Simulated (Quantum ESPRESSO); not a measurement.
```
CELL_PARAMETERS angstrom
      4.09464     0.00000     0.00000
      0.00000     4.32401     0.00000
      0.00000     0.00000    11.36103
ATOMIC_POSITIONS crystal
  S  0.50000 0.73015 0.64811
  S  0.50000 0.26985 0.14811
  Se 0.00000 0.76907 0.35785
  Se 0.00000 0.23093 0.85785
  Sn 0.00000 0.13028 0.61628
  Sn 0.00000 0.86972 0.11628
  Sn 0.50000 0.32915 0.37775
  Sn 0.50000 0.67085 0.87775
```

Cell and atoms were relaxed with PBE+D3(BJ) from Materials Project entry mp-1218960, within its symmetry.

What does PBEsol (pw.x of Quantum ESPRESSO, ONCV potentials, scalar-relativistic) give for the electronic structure near the Fermi level?

The PBEsol gap is indirect, 0.60 eV, from Y to Γ; the smallest direct gap is 0.96 eV. Spin-orbit splittings are left out.

The structure is a Materials Project entry; no match was found in the copy of COD used, and its stability was not checked.

Letters of k points follow the standard setting of the lattice, whose axes may be ordered differently from the printed cell.
